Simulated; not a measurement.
Relaxed-ion elastic tensor of ZrO₂ in space group Pbca (No. 61; Zr on 8c, O on 8c, O on 8c) in GPa (Voigt order), DFT-r²SCAN with PAW potentials; density 5.11 g/cm³, 13.35 Å³ per atom.

```
 234   163   112   0.0   0.0   0.0
 163   268   176   0.0   0.0   0.0
 112   176   263   0.0   0.0   0.0
 0.0   0.0   0.0   105   0.0   0.0
 0.0   0.0   0.0   0.0  81.9   0.0
 0.0   0.0   0.0   0.0   0.0  85.3
```

**Question.** Is the crystal mechanically stable?

**Answer.** Yes: the smallest eigenvalue of C is 69.9 GPa.

**Question.** Work out the Voigt, Reuss and Hill averages.

**Answer.** K_V = 185, K_R = 179, K_H = 182; G_V = 75.2, G_R = 65.2, G_H = 70.2 GPa.

**Question.** Give Young's modulus, Poisson's ratio, Pugh's ratio and the universal anisotropy index.

**Answer.** E = 9KG/(3K + G) = 187 GPa; ν = 0.33; K/G = 2.59 (ductile by the Pugh limit of 1.75); A_U = 5G_V/G_R + K_V/K_R − 6 = 0.81.

**Question.** Estimate the sound speeds and the Debye temperature.

**Answer.** v_l = √((K + 4G/3)/ρ) = 7340 m/s, v_t = √(G/ρ) = 3710 m/s, mean 4160 m/s; Θ = (h/k)(3n/4πV)^(1/3) v_m = 522 K.

**Question.** Solve the Christoffel equation for the three sound speeds along x, y, z.

**Answer.** Eigenvalues of C_ijkl n_j n_l equal ρv². In km/s, slowest first: x 4.00, 4.09, 6.76; y 4.09, 4.53, 7.24; z 4.00, 4.53, 7.17.

**Question.** How much does each axis shrink under pressure?

**Answer.** Linear compressibilities β_i = Σ_j S_ij (j = 1 to 3): x 2.8, y 0.55, z 2.2 per TPa.

A made-up cell: these elements were put on the sites of a structure type; the Crystallography Open Database copy checked does not list it. It is not the phase usual at ambient conditions (space group No. 14). Symmetry was held in the r²SCAN relaxation; of distortions, only those at the zone centre were tested. No spin polarisation was allowed.

Potentials: the later of the program's two PAW sets.
